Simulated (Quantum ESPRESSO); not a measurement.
```xyz
6
Lattice="-2.4773 2.4773 3.6557 2.4773 -2.4773 3.6557 2.4773 2.4773 -3.6557" Properties=species:S:1:pos:R:3 pbc="T T T"
Si     0.0000     0.0000     0.0000
Si     0.0000     2.4773     1.8278
O      0.4796     1.2386     0.9139
O     -1.2386     1.9977     2.7418
O     -0.4796     3.7159     0.9139
O      1.2386     2.9568     2.7418
```
The geometry is a computed Materials Project entry, not a measured one. It is SiO2 in I-42d; whether this form has been observed was not checked. Stability against distortions was not tested. Forces on the atoms reach 0.14 eV/Å at this level.

A lattice sum over point charges, one formal value an element (Si +4, O -2), with no Sternheimer factor, costs far less than a self-consistent run. Taken along the main axis of each site's self-consistent tensor, it gives:

```csv
site,"V along that axis, point charges (a.u.)"
"O (atoms 3, 4, 5, 6)",0.425
```

Q: How do the values of the PAW reconstruction of the field gradient on a scalar-relativistic PBE ground state (a modified build of Quantum ESPRESSO, JTH datasets) compare?

A: 
```csv
site,"Vzz, PAW (a.u.)",PAW over point charges
O,0.925,2.2
```
  Cores are frozen. Against all-electron runs on small test molecules, this scheme's |Vzz| missed by −2 to +6 % on O.
